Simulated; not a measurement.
Polymorphs of Si₃N₄, each relaxed with plane-wave PAW PBEsol:

A: I-43d
a = 6.4547 Å, b = 6.4547 Å, c = 6.4547 Å, α = 90.00°, β = 90.00°, γ = 90.00°

| atom | site | symmetry | x | y | z |
|---|---|---|---|---|---|
| N | 16c | .3. | 0.0307 | 0.0307 | 0.0307 |
| Si | 12b | -4.. | 0.1250 | 0.5000 | 0.2500 |

B: P6_3/m
a = b = 7.625 Å, c = 2.910 Å, α = β = 90.00°, γ = 120.00°

```tsv
atom	site	symmetry	x	y	z
Si	6h	m..	0.4064	0.2324	0.2500
N	2d	-6..	0.6667	0.3333	0.2500
N	6h	m..	0.0296	0.3300	0.2500
```

C: Fd-3m
a = 7.743 Å, b = 7.743 Å, c = 7.743 Å, α = 90.00°, β = 90.00°, γ = 90.00°

```csv
atom,site,symmetry,x,y,z
Si,16c,.-3m,0.1250,0.1250,0.1250
Si,8b,-43m,0.5000,0.5000,0.5000
N,32e,.3m,0.3675,0.3675,0.3675
```

Question: Order them by energy per atom at 0 K (lowest first) at the level PBEsol.

Answer: B (+0 meV/atom), C (+78 meV/atom), A (+84 meV/atom)

Question: Give each one's gap.

Answer: A 3.95 eV; B 4.19 eV; C 3.29 eV.

Not the usual ambient phase: A, and C (the spinel, made at high pressure). All cells were relaxed under the symmetry of their starts (and spin orders); stability against distortions was not tested throughout.

Energies hold the estimated change up to a 700 eV cutoff; steps of a few meV lie near the error of the meshes.

Potentials: the earlier of the program's two PAW sets. The files were generated under PBE; for other functionals the program regenerates the frozen cores, and for LDA and PBEsol the local potential too.
